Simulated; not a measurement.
Polymorphs of TaSiO₄

Theory: DFT PBE, scalar-relativistic, plane waves, PAW. Settings: cutoff 420 eV, Γ-centred meshes spaced at most about 0.3 Å⁻¹, and about 0.25 Å⁻¹ or finer for metals (2π included), Gaussian smearing. Spin is collinear in cells that carry moments; the others ran without spin or lost their moments.

The zero of energy is the elements' standard structures at the same level (O₂ as a molecule); no fitted shifts are applied.

Temperature and zero-point effects are left out. The comparison covers the computed candidates alone. These runs have no spin–orbit coupling, which can matter for Ta. In P4/mmm at 9.4 Å³/atom, P6/mmm, P4/mmm at 15.4 Å³/atom, P-6m2, F-43m an odd number of electrons in the primitive cell allows no gap without spin; a larger cell or a magnetic state could open one. A magnetic state wasn't ruled out in cells without spin, among them P4/mmm at 9.4 Å³/atom, P6/mmm, P4/mmm at 15.4 Å³/atom, P-6m2, F-43m. Another magnetic order may lie lower.

Invented guesses were relaxed alike, and ends that match in structure, energy and magnetic state were merged. ΔE counts from the first row. Coordination counts O atoms around Si and Ta (those within 1.25 times the shortest such distance or 1.15 times the sum of covalent radii; the shortest distance is added where it is long for a bond). The ends were matched against large subsets of the Crystallography Open Database and the Materials Project, so a missing match doesn't prove that a structure is unreported.

```
#          reached from  type and space group  atoms  Å³/atom             coordination  ΔE (meV/atom)  gap on mesh (eV)           moments  in databases
1           random cell       P-43m (No. 215)      6     11.8               Ta 4, Si 4              0              0.00  parallel, 0.4 μB      no match
2   GdYH4 type (P4/mmm)      P4/mmm (No. 123)      6      9.4               Ta 8, Si 8            233              0.00              none      no match
3           random cell      P6/mmm (No. 191)      6     14.1               Ta 8, Si 2            479              0.00              none      no match
4           random cell      P4/mmm (No. 123)      6     15.4   Ta 4, Si 16 from 3.3 Å           2160              0.00              none      no match
5  TbCuNi4 type (P-6m2)       P-6m2 (No. 187)      6     11.2   Ta 15 from 3.1 Å, Si 6           2443              0.00              none      no match
6  DyCu4Pd type (F-43m)       F-43m (No. 216)      6     10.0  Ta 12, Si 12 from 2.6 Å           2991              0.00              none      no match
```

The lowest: Space group P-43m (No. 215), cubic, a = 4.139 Å. Ta is surrounded by 4 O at 1.94 Å; around Si lie 4 O at 1.64 Å; O has 1 Si at 1.64 Å and 1 Ta at 1.94 Å. Its energy over the elements is −2.24 eV/atom. It lies below the elements, which doesn't yet make it stable against other compounds or structures. An observed structure of this formula, if there is one, may be missing.

```cif
data_structure
_symmetry_space_group_name_H-M 'P-43m'
_symmetry_Int_Tables_number 215
_cell_length_a 4.1393
_cell_length_b 4.1393
_cell_length_c 4.1393
_cell_angle_alpha 90.000
_cell_angle_beta 90.000
_cell_angle_gamma 90.000
_cell_volume 70.92
loop_
_atom_site_label
_atom_site_type_symbol
_atom_site_symmetry_multiplicity
_atom_site_Wyckoff_symbol
_atom_site_fract_x
_atom_site_fract_y
_atom_site_fract_z
_atom_site_occupancy
Ta1 Ta 1 a 0.00000 0.00000 0.00000 1
Si1 Si 1 b 0.50000 0.50000 0.50000 1
O1 O 4 e 0.27093 0.27093 0.27093 1
```

The second: Space group P4/mmm (No. 123), tetragonal, a = 3.398 Å, c = 4.891 Å. Around Ta lie 8 O at 2.12 Å; Si is surrounded by 8 O at 2.07 Å; O has 2 Si at 2.07 Å, 2 Ta at 2.12 Å and 6 O at 2.36–2.54 Å. Counting O atoms around Si and Ta, the first has Ta 4, Si 4 and the second has Ta 8, Si 8. Cells relaxed within their symmetry can be saddle points. Some structure types and database cells were kept out of the candidates from the start, so a known form may be missing.
